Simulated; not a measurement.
The relaxed structure here is a generated cell of Te2Mo: the first start was made by placing the elements on the sites of a structure type, and the end was not matched to a known phase here, so it may be hypothetical. Known forms of Te2Mo include space group No. 194.

A relaxed structure of Te$_{2}$Mo. Computed with r2SCAN (plane waves to 500 eV, PAW, scalar-relativistic).

```xyz
6
Lattice="6.6274 0.0000 0.0000 0.0000 6.6274 0.0000 0.0000 0.0000 3.6491" Properties=species:S:1:pos:R:3 pbc="T T T"
Mo     3.3137     3.3137     1.8245
Mo     0.0000     0.0000     0.0000
Te     5.2142     5.2142     1.8245
Te     1.9005     4.7269     0.0000
Te     4.7269     1.9005     0.0000
Te     1.4132     1.4132     1.8245
```

Q: Find the space group and the Wyckoff positions (tolerance 0.01 Å).

A: Space group P4₂/mnm (No. 136); a = b = 6.6274 Å, c = 3.6491 Å, α = β = γ = 90.00°

```
atom  site  symmetry       x       y       z
----  ----  --------  ------  ------  ------
Mo      2a      m.mm  0.0000  0.0000  0.0000
Te      4g      m.2m  0.2132  0.2132  0.5000
```

Q: Give the shortest distances between elements (the closest pairs, up to four, under 3.6 Å).

A: Mo–Te 2.69 Å.

```json
{
  "volume_per_atom": "26.71 Å³",
  "band_gap": "zero (metallic)",
  "Density of states at the Fermi level": "about 0.80 states/eV/atom (0.05 eV Fermi–Dirac broadening, 7×7×13 k-mesh)"
}
```

No spin polarisation in the result.

The run could not lose the symmetry of its start, so the end can be a saddle point.
